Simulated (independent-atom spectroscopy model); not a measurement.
# Angle-resolved photoemission from 0.81 nm Al₂O₃ on SrTiO₃

Model calculation of the angle-resolved photoelectron peak ratio of a uniform film on a substrate, with effective attenuation lengths from TPP-2M inelastic mean free paths (nominal band gaps) corrected for elastic scattering by the single-scattering albedo, Dirac-Hartree-Slater cross sections, magic-angle geometry in the dipole approximation. Angles are from the surface normal. Film Al₂O₃ (3.83 g/cm³) on SrTiO₃ (5.12 g/cm³), photon energy 1486.7 eV, peaks Al 2s (film) and Ti 2p3/2 (substrate).

Attenuation lengths: 2.84 nm for the film peak in the film, 2.23 nm for the substrate peak in the film and 1.69 nm in the substrate.

The ratio is R = R∞·[1 − exp(−d/(L_f cos θ))]/exp(−d/(L_s cos θ)), with L_f and L_s the first two lengths and R∞ = 0.6710 the ratio of the bulk signals, which holds the third.

| emission angle (°) | film/substrate ratio |
| --- | --- |
| 0 | 0.239 |
| 10 | 0.244 |
| 20 | 0.258 |
| 30 | 0.286 |
| 40 | 0.335 |
| 45 | 0.372 |
| 50 | 0.423 |
| 55 | 0.495 |
